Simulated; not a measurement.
AlRh, a known structure type with other elements, at an estimated volume

```
Rh Al
1.0
     3.01465    0.00000    0.00000
     0.00000    3.01465    0.00000
     0.00000    0.00000    3.01465
Rh Al
1 1
Direct
  0.50000 0.50000 0.50000
  0.00000 0.00000 0.00000
```

Single point with PBE, spin-orbit coupling. Cutoff 420 eV, PAW datasets, 11×11×11 Γ-centred k mesh, fermi-dirac filling (width 0.0846 eV).

The state carries no moments; the state need not be the lowest.

**Question.** What does the stress say?

**Answer.** The pressure is -2.4 GPa (compression positive), so with the atoms held at these fractions the cell would first shrink.

**Question.** Metal or insulator?

**Answer.** It is a metal, with about 0.56 states/eV a cell as the mean within 0.25 eV of the Fermi level, mostly Rh d (65 %) and Al p (28 %).

**Question.** How is the charge shared?

**Answer.** Bader charges in e: Al +1.91, Rh -1.91. In the mean Al gives up most and Rh takes most.

**Question.** What is the formation energy?

**Answer.** -1.07 eV an atom against the elements' usual phases (free molecules for gases, crystals otherwise, with no correction for O₂ or N₂), so it is bound against them; other compounds may still compete. Relaxing would lower it.

Origin: a known structure type with other elements, at an estimated volume, so it need not be a known compound.

Timing: the run behind this (2 atoms in its input) took 25 s (wall time) on 2 threads (processor not recorded). The program was a development build.
